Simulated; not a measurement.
## How far is this Ga₂BAs₃ from the hull?

All numbers below come from DFT PBE, scalar-relativistic, plane waves, PAW. All cells share a 420 eV cutoff and Γ-centred k meshes spaced about 0.3 Å⁻¹ or finer (0.25 for metals, 2π included). No spin polarisation.

The zero of energy is the elements' standard structures at the same level; no fitted shifts are applied.

Temperature and zero-point effects are left out. The reference form of As is held partly by dispersion forces, which this level lacks.

The competitors are the elements and 4 reference phases of this chemical system (from databases or known types: B6As, BAs, Ga3As, GaAs), relaxed at the same level; other known phases may be missing.

The candidate was reached from: a cell proposed by chemical analogy.

```xyz
12
Lattice="5.7430 -3.3128 0.0000 5.7430 3.3128 0.0000 0.0000 0.0000 6.2681" Properties=species:S:1:pos:R:3 pbc="T T T"
Ga    7.5893    1.1001    3.1124
Ga    3.8967   -1.1001    6.2464
Ga    3.8967    1.1001    3.1124
Ga    7.5893   -1.1001    6.2464
B     5.7430    2.3308    0.0129
B     5.7430   -2.3308    3.1469
As    4.0447    1.2818    0.6525
As    7.4413    1.2818    0.6525
As    5.7430   -2.4226    0.9862
As    4.0447   -1.2818    3.7866
As    7.4413   -1.2818    3.7866
As    5.7430    2.4226    4.1202
```

Task: Where does it stand against these competitors?

Result: Not stable. Its formation energy is -0.165 eV/atom. The lowest competing mixture at this composition is this:

| phase | space group | source | share of atoms | ΔE_f (eV/atom) |
| --- | --- | --- | --- | --- |
| As | - | element | 0.1389 | -0.0010 |
| B6As | R-3m (No. 166) | Materials Project | 0.1944 | -0.174 |
| GaAs | F-43m (No. 216) | COD | 0.6667 | -0.352 |

The lowest database cell of As (-0.0010) lies slightly below the reference, hence the non-zero entry.

The mixture lies at -0.269 eV/atom, and the candidate lies 104 meV/atom above it. The candidate matches no cell in the subsets of the Crystallography Open Database and the Materials Project at hand. It is metastable at best. Phonons aren't part of this comparison.
